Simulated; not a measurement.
Q: Name crystals whose computed values (PBEsol (plane waves, PAW)) fall in these windows: gap (eV) 1.4 to 1.7; Θ_D (K) 460 to 590; G_Hill (GPa) 84 to 110.

A: 

```tsv
crystal	gap (eV)	Θ_D (K)	G_Hill (GPa)
TiPbO3, cubic perovskite	1.57	498	98.9
```
Others may fit too.

Not the usual ambient phase: TiPbO3, cubic perovskite. The cell was relaxed under the symmetry of its start. Rows with no word on spin ran without spin polarisation. Scalar-relativistic: spin–orbit coupling is off unless named, which matters more the heavier the elements.

Potentials: the later of the program's two PAW sets.
